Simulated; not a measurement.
## Is this Be₂BH₆ stable against decomposition?

Computed with an electronic-structure code, DFT PBE, scalar-relativistic, plane waves, PAW. All cells share a 420 eV cutoff and Γ-centred k meshes spaced at most about 0.3 Å⁻¹ (about 0.25 or finer for metals, 2π included). No spin polarisation.

The zero of energy is the elements' standard structures at the same level (H₂ as a molecule); no fitted shifts are applied.

These are static total energies at zero pressure. No dispersion correction is applied, so the spacing and binding between layers, chains or molecules are poorly described (BH3 P2_1/c, B5H9 I4mm). With hydrogen, zero-point motion can shift formation energies by some tens of meV/atom.

The competitors are the elements and 5 reference phases of this chemical system (from databases or known types: B5H9, BH3, Be2B, Be4B, BeH2), relaxed at the same level; some compounds that the Crystallography Open Database lists (B3H4, B3H5, BeB2H8, BeB6H14) aren't among them, so the margin is a lower bound.

The candidate was reached from: ordered vacancies on the cation sites of perovskite.

```cif
data_structure
_symmetry_space_group_name_H-M 'Fm-3m'
_symmetry_Int_Tables_number 225
_cell_length_a 5.5708
_cell_length_b 5.5708
_cell_length_c 5.5708
_cell_angle_alpha 90.000
_cell_angle_beta 90.000
_cell_angle_gamma 90.000
_cell_volume 172.88
loop_
_atom_site_label
_atom_site_type_symbol
_atom_site_symmetry_multiplicity
_atom_site_Wyckoff_symbol
_atom_site_fract_x
_atom_site_fract_y
_atom_site_fract_z
_atom_site_occupancy
Be1 Be 8 c 0.25000 0.75000 0.75000 1
B1 B 4 a 0.00000 0.00000 0.00000 1
H1 H 24 e 0.25967 0.00000 0.00000 1
```

The lowest competing mixture at this composition:

```tsv
phase	space group	source	share of atoms	ΔE_f (eV/atom)
BH3	P2_1/c (No. 14)	COD	0.0741	-0.039
B5H9	I4mm (No. 107)	COD	0.2593	-0.055
BeH2	Ibam (No. 72)	Materials Project	0.6667	-0.053
```

**Question.** What are the hull's energy here, the candidate's formation energy and its margin?

**Answer.** The hull lies at -0.052 eV/atom, the weighted sum of the last column. The candidate has 0.795 eV/atom, which is at least 0.85 eV/atom above it. The candidate matches no cell in the subsets of the Crystallography Open Database and the Materials Project at hand. The margin is far too high for a likely synthesis.
